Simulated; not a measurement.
InP in space group Pm-3n (No. 223; In on 6c, P on 6d) under volume change, r²SCAN (plane waves, PAW), scaled uniformly.

```
V (Å³/atom)  E − E(relaxed) (meV/atom)  P (GPa)  gap on the k-mesh (eV)
-----------  -------------------------  -------  ----------------------
29.174                            50.6     6.14                    1.49
30.136                            21.2     3.74                    1.39
31.098                             5.0     1.71                    1.23
32.060                             0.0     0.00                    1.06
33.021                               …        …                       …
33.983                            17.1    -2.69                    0.72
34.945                               …        …                       …
```

Task: Some entries are withheld; supply them.

Result: 
- 33.021, E − E(relaxed) (meV/atom): 4.5
- 33.021, P (GPa): -1.46
- 33.021, gap on the k-mesh (eV): 0.89
- 34.945, E − E(relaxed) (meV/atom): 36.4
- 34.945, P (GPa): -3.72
- 34.945, gap on the k-mesh (eV): 0.56

Task: What does a third-order Birch–Murnaghan fit give for V₀, B₀ and B′?

Result: V₀ = 32.06 Å³/atom, B₀ = 52.5 GPa, B′ = 4.6.

Task: How does the gap respond to pressure near equilibrium?

Result: dE_g/d ln V ≈ -5.4 eV, so dE_g/dP = −(dE_g/d ln V)/B₀ ≈ 100 meV/GPa (for the gap sampled on this mesh).

The start of the workflow was typed in or built on a structure type; neither database checked (COD, Materials Project) lists it. It is not the phase usual at ambient conditions (space group No. 216). Symmetry was held in the r²SCAN relaxation; its stability against distortions is not shown here. The volume moved by 28 % from the start of the relaxation. Spin–orbit coupling is left out wherever it is not named.

Potentials: the earlier of the program's two PAW sets. The files were generated under PBE; for other functionals the program regenerates the frozen cores, and for LDA and PBEsol the local potential too.
